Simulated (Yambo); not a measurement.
```xyz
8
Lattice="4.4071 0.0000 0.0000 0.0000 4.4071 0.0000 0.0000 0.0000 4.4071" Properties=species:S:1:pos:R:3 pbc="T T T"
N      3.2819     3.2819     1.1253
N      3.2819     1.1253     3.2819
N      1.1253     1.1253     1.1253
N      1.1253     3.2819     3.2819
Al     2.2036     2.2036     0.0000
Al     0.0000     2.2036     2.2036
Al     2.2036     0.0000     2.2036
Ga     0.0000     0.0000     0.0000
```

Workflow: PBE (stringent potentials; Quantum ESPRESSO, PseudoDojo norm-conserving, 114 Ry, without SOC), then G0W0 in Yambo (4×4×4 Γ-centred k mesh, bands 5 to 286 and a 12 Ry block in the screening, 286 bands in G with the Bruneval-Gonze terminator, plasmon pole fitted at 27.2 eV).

Problem. Give the PBE and G0W0 gaps between the band edges found on this mesh, and say where the edges lie.

Solution. Edges: Γ → Γ. PBE: 3.45 eV; G0W0: 4.56 eV. Nearest settings tried, and what they do to the gap: 153 bands in G: +12 meV; 153 bands in W, 153 bands in G: -20 meV; 7 Ry block (203 vectors against 461): -156 meV. Not varied: mesh. So the settings aren't converged at that level. Spin-orbit splittings are left out.

Geometry relaxed with PBEsol.

The structure is a Materials Project entry; no match was found in the copy of COD used, and its stability was not checked.
